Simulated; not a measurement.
SrZrO3:
```
CELL_PARAMETERS angstrom
      2.93220     1.69290     4.76919
     -2.93220     1.69290     4.76919
      0.00000    -3.38581     4.76919
ATOMIC_POSITIONS crystal
  Sr 0.26627 0.26627 0.26627
  Sr 0.76627 0.76627 0.76627
  Zr 0.01145 0.01145 0.01145
  Zr 0.51145 0.51145 0.51145
  O  0.75425 0.19117 0.32715
  O  0.32715 0.75425 0.19117
  O  0.19117 0.32715 0.75425
  O  0.82715 0.69117 0.25425
  O  0.25425 0.82715 0.69117
  O  0.69117 0.25425 0.82715
```

Relaxed with PBE. Special points in fractions of this cell's reciprocal vectors: Γ (0.000, 0.000, 0.000); T (0.500, 0.500, 0.500); H2 (0.749, 0.251, 0.500); H0 (0.500, -0.251, 0.251); L (0.500, 0.000, 0.000); S0 (0.375, -0.375, 0.000); S2 (0.625, 0.000, 0.375); F (0.500, 0.000, 0.500).

### Question
List the band energies nearest the valence-band maximum at these points for the unnamed program at the PBE level (PAW).

### Answer
In eV from the valence-band maximum; about four levels below and three above (degenerate sets whole), none deeper than 8.9 eV; points with the same levels are listed once.

| k | below | above |
|---|---|---|
| Γ | -0.24 -0.24 -0.22 -0.22 -0.10 | 3.73 3.78 3.78 |
| T | -0.60 -0.60 -0.60 -0.60 -0.51 -0.51 | 5.27 5.27 5.33 5.33 5.33 5.33 |
| H2 | -0.53 -0.53 -0.31 -0.31 | 4.82 4.82 5.50 5.50 |
| L | -0.39 -0.39 -0.30 -0.30 | 5.11 5.11 5.31 5.31 |
| S0 | -0.68 -0.59 -0.51 -0.08 | 4.46 5.12 5.45 |
| F | -0.66 -0.31 -0.27 0.00 | 4.01 5.12 5.53 |

Space group R3c. The start of the workflow was typed in or built on a structure type; neither database checked (COD, Materials Project) lists it. COD files the formula under space group No. 62, 63, 221, so this cell is another polymorph or a model. Its standing as an ambient phase is unchecked. The PBE relaxation kept the symmetry of its start; whether a distortion lowers the energy is not shown. No spin polarisation was allowed. Scalar-relativistic: spin–orbit coupling is off unless named, which matters more the heavier the elements.

Potentials: the later of the program's two PAW sets.
